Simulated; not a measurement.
A: TaN (space group P-62m), a = 5.1788 Å, b = 5.1788 Å, c = 2.8961 Å, α = 90.00°, β = 90.00°, γ = 120.00°
B: Ni₂Si (Co2Si type, space group Pnma), a = 4.916 Å, b = 3.698 Å, c = 7.008 Å, α = β = γ = 90.00°
C: NiPtF6 (space group R-3), a = b = 4.935 Å, c = 13.557 Å, α = β = 90.00°, γ = 120.00°
D: HfSi$_{2}$ (C49 type, space group Cmcm), a = 3.650 Å, b = 14.350 Å, c = 3.635 Å, α = β = γ = 90.00°
E: Cs2ZrF6 (space group P-3m1), a = b = 6.353 Å, c = 4.997 Å, α = β = 90.00°, γ = 120.00°

Scan: energy against volume (even scaling of the relaxed cell, symmetry kept). One method and one kind of scan serve all of them; meshes and ranges differ. All were relaxed with their symmetry unable to fall. Cs2ZrF6 is run without spin polarisation. HfSi2 is run without spin polarisation. Ni2Si is run without spin polarisation. NiPtF6 is run spin-polarised and with no Hubbard U. Relaxed HfSi2 has the space group of a phase filed in the COD or a table of measured cells, and wasn't matched to it further. Relaxed Ni2Si has the space group of a phase filed in the COD or a table of measured cells, and wasn't matched to it further. Relaxed NiPtF6 ends ferromagnetic. Spin-orbit coupling is left out. TaN is run without spin polarisation. The magnetic order is the one the run started from; other orders were not tried. (This holds for the magnetic or f-shell members.)

Task: Put the candidates in order of bulk modulus at fixed cell shape (fitted), lowest first, for PBEsol (plane waves to 420 eV, PAW, scalar-relativistic).

Result: E (22.7 GPa), C (50.7 GPa), D (142 GPa), B (221 GPa), A (328 GPa)

(A scan under strain: stresses follow from slopes of the energy per volume, elastic moduli from its curvatures.)
